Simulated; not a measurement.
Computed with DFT PBE, scalar-relativistic, plane waves, PAW. Settings: cutoff 420 eV, Γ-centred meshes spaced at most about 0.3 Å⁻¹, and about 0.25 Å⁻¹ or finer for metals (2π included), Gaussian smearing. No spin polarisation in the final relaxations.

Temperature and zero-point effects are left out. All come from trial cells, and lower structures may exist.

Task: Order these relaxed structures of Si2N3 by energy, lowest first, with the energy over the lowest of them.
A.

```
CELL_PARAMETERS angstrom
5.27475 0.00000 0.00000
-2.63737 4.56807 0.00000
0.00000 0.00000 5.05844
ATOMIC_POSITIONS crystal
Si 0.33333 0.66667 0.25000
Si 0.66667 0.33333 0.75000
Si 0.00000 0.00000 0.00000
Si 0.00000 0.00000 0.50000
N 0.15197 0.84803 0.25000
N 0.84803 0.15197 0.75000
N 0.15197 0.30395 0.25000
N 0.84803 0.69605 0.75000
N 0.69605 0.84803 0.25000
N 0.30395 0.15197 0.75000
```

B.

```
CELL_PARAMETERS angstrom
2.92443 0.00000 0.00000
0.66198 5.37577 0.00000
0.52513 2.38689 6.86167
ATOMIC_POSITIONS crystal
Si 0.27648 0.18333 0.04764
Si 0.11665 0.27553 0.60291
Si 0.78879 0.90261 0.41388
Si 0.77955 0.65929 0.82909
N 0.67107 0.17059 0.50709
N 0.18404 0.08395 0.85014
N 0.74206 0.37291 0.02631
N 0.89095 0.59600 0.60363
N 0.30627 0.93498 0.27310
N 0.24413 0.82081 0.84621
```

C.

```
CELL_PARAMETERS angstrom
2.36687 1.36652 2.26927
-2.36687 1.36652 2.26927
0.00000 -2.73303 2.26927
ATOMIC_POSITIONS crystal
Si 0.28780 0.28780 0.28780
Si 0.71220 0.71220 0.71220
N 0.50000 0.19348 0.80652
N 0.80652 0.50000 0.19348
N 0.19348 0.80652 0.50000
```

D.

```
CELL_PARAMETERS angstrom
2.45205 -1.41670 0.00000
2.45205 1.41670 0.00000
-0.18494 0.00000 6.57214
ATOMIC_POSITIONS crystal
Si 0.66084 0.66084 0.29616
Si 0.33916 0.33916 0.70384
N 0.00000 0.00000 0.50000
N 0.67659 0.67659 0.80874
N 0.32341 0.32341 0.19126
```

Result: B (0 meV/atom), D (456 meV/atom), A (520 meV/atom), C (699 meV/atom). Forms: B P1; D C2/m; A P6_3/mmc; C R32. Counting N atoms around Si (those within 1.25 times the shortest such distance or 1.15 times the sum of covalent radii; a plus sign parts nearer from farther groups; a slash parts the counts of unlike sites): B has Si 4; D has Si 3+3; A has Si 3/6; C has Si 3+3. B holds N–N pairs (shortest 1.42 Å); A holds Si–Si chains (shortest 2.53 Å) (bonds between like non-metal atoms; other contacts aren't counted).

Weakly bound directions are ill-defined at this level, which has no dispersion term (C2/m), and this can change margins and order among such cells. In C2/m, R32 an odd number of electrons in the primitive cell allows no gap without spin; a larger cell or a magnetic state could open one. A magnetic state wasn't ruled out in cells without spin, among them P6_3/mmc. Cells relaxed within their symmetry can be saddle points. The P1 cell of Si2N3 came from shaking the R32 one. Some structure types and database cells were kept out of the candidates from the start, so a known form may be missing.

Run times: 4 of the runs behind this (PBE cell relaxation; inputs of 5 to 10 atoms) took 59 s to 2 min of wall time each, on one thread of Intel Xeon Platinum 8488C (Sapphire Rapids). Launch command: `dft run input.yaml --threads 1 --pin off --max-ram 2560MiB --backend cpu --events-out ev --progress --plain --runs-dir out`. The hosts were shared with other jobs. The program was a development build.
